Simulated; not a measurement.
Ti$_{2}$NTe$_{2}$:
```
CELL_PARAMETERS angstrom
      3.31321     0.00000     0.00000
     -1.65660     2.86932     0.00000
      0.00000     0.00000    39.00000
ATOMIC_POSITIONS crystal
  Te 0.33333 0.66667 0.42049
  Ti 0.66667 0.33333 0.47382
  N  0.00000 0.00000 0.50000
  Ti 0.33333 0.66667 0.52618
  Te 0.66667 0.33333 0.57951
```
Free-standing layer in the xy plane with vacuum along z and no interaction between images.

Relaxed with PBE.

Q: Decompose the optical modes at Γ and say which are infrared and Raman allowed.

A: Point group -3m: 2A1g + 2A2u + 2Eg + 2Eu. Infrared: A2u, Eu. Raman: A1g, Eg.

Q: Assign frequencies (DFPT, PBE in a plane-wave PAW code).

A: Eg 64, A1g 109, Eu 130, A2u 207, Eg 227, A1g 317, A2u 445, Eu 486 cm⁻¹.

Space group P-3m1 (M2XT2 MXene (fcc sites)-type). The layer was typed in or built on a layer type; whether it exists free-standing was not checked. Symmetry was held in the PBE relaxation; its stability against distortions is not shown here. The workflow began spin-polarised and lost its moments. As this level gives no gap, phonon frequencies hold no LO–TO term and depend on the k-mesh and smearing (Fermi–Dirac, 0.1 eV here). Scalar-relativistic: spin–orbit coupling is off unless named, which matters more the heavier the elements.

Potentials: the later of the program's two PAW sets.
